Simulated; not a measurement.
What DFT gives for CdCS$_{3}$

```
Cd C S
1.0
     2.99831    5.19321    0.00000
    -2.99831    5.19321    0.00000
    -2.99831    1.73107    6.25932
Cd C S
2 2 6
Direct
  0.32910 0.34180 0.98730
  0.67128 0.65744 0.01394
  0.05670 0.88660 0.17000
  0.94240 0.11520 0.82710
  0.76510 0.13620 0.26030
  0.09870 0.50480 0.26030
  0.39650 0.83840 0.26030
  0.23030 0.86480 0.74130
  0.90490 0.48900 0.74130
  0.60610 0.16360 0.74130
```

Single point with r2SCAN, no spin polarisation. Cutoff 500 eV, PAW datasets, 6×6×6 Γ-centred k mesh, cold filling (width 0.2383 eV).

Forces: The largest is on S5 (and as large on other atoms): 2.94 eV/Å, components (2.90, 0.11, -0.51). It makes 7° with the line to a nearest neighbour, C3 at 1.98 Å, pointing towards it.
Electronic structure: It is a metal, with about 7.8 states/eV a cell as the mean within 0.25 eV of the Fermi level, mostly S p (89 %).
Stress: The pressure is -7.3 GPa (compression positive), so with the atoms held at these fractions the cell would first shrink; the forces are large, so a full relaxation may end otherwise. The principal stresses -9.5, -9.5, -2.9 GPa differ, so its shape would change too.
Formation energy: 0.32 eV an atom against the elements' usual phases (free molecules for gases, crystals otherwise, with no correction for O₂ or N₂), so at this geometry it isn't bound against them. Relaxing would lower it.

Origin: a known structure type with other elements, at an estimated volume, so it need not be a known compound. Caveats: many states at the Fermi level without spin polarisation, so a magnetic state may lie lower; atoms or cell far from equilibrium; wide smearing.

Timing: the run behind this (10 atoms in its input) took 4.2 min of wall time on one thread (processor not recorded). The program was a development build.
